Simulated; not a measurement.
Values for one crystal, relaxed and computed with DFT-PBEsol with PAW potentials; other levels are named.

| Property | Result |
|---|---|
| Volume per atom | 14.70 Å³ |
| Electronic character | metallic (no gap) |
| Debye temperature from the elastic constants | 435 K |
| Poisson's ratio | 0.30 |
| Formation energy from the elements (no fitted shifts) | -0.012 eV/atom |
| Young's modulus | 305 GPa |
| Highest zone-centre frequency | 212 cm^-1 |

Task: Pick the material that matches.
(A) MoPd, L1₀ or tetragonal B2
(B) TaMo, Cmcm (Ta on 4c, Mo on 4c)
(C) TaMo, rock salt
(D) FePt, L1₀ or tetragonal B2

Result: A, MoPd, L1₀ or tetragonal B2

Space group P4/mmm (L1₀ or tetragonal B2). The start of the workflow was typed in or built on a structure type; neither database checked (COD, Materials Project) lists it. Its standing as an ambient phase is unchecked. The PBEsol relaxation kept the symmetry of its start; of distortions, only those at the zone centre were tested. The run is not spin-polarised. As this level gives no gap, shear constants depend on the k-mesh and smearing (Fermi–Dirac, 0.1 eV here). As this level gives no gap, phonon frequencies hold no LO–TO term and depend on the k-mesh and smearing (Fermi–Dirac, 0.1 eV here). On the denser mesh and wider smearing of the elastic run this cell carries a stress of 0.3 GPa. The references are the lowest solids computed at this level, not always the standard phases. Scalar-relativistic: spin–orbit coupling is off unless named, which matters more the heavier the elements.

Potentials: the earlier of the program's two PAW sets. The files were generated under PBE; for other functionals the program regenerates the frozen cores, and for LDA and PBEsol the local potential too.
